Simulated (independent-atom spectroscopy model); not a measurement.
Calculated for a thin film: kinematic factor at the mean atomic weight, Rutherford cross section in the laboratory frame with L'Ecuyer screening, area = atoms × cross section. Energy loss, isotope splitting and nuclear resonances are left out, resolution is ideal, and atoms about as light as the ion give no peak. Conditions: 2 MeV ⁴He ions, scattering angle 170°.

Problem. Which composition gives this spectrum?

```csv
energy (keV),relative intensity
1722,100.0
1749,59.0
```

In this model the signal per atom, relative to the largest, is 0.847 for the peak at 1722, 1.00 for the peak at 1749.

A. SnPd₂
B. SnPd₃
C. Sn₄Pd
D. Sn₂Pd

Solution. A. Assignments: 1722 Pd, 1749 Sn. Intensity over signal per atom gives Pd 100.0/0.847 ≈ 120, Sn 59.0/1.00 ≈ 59, in the ratio 2 : 1.
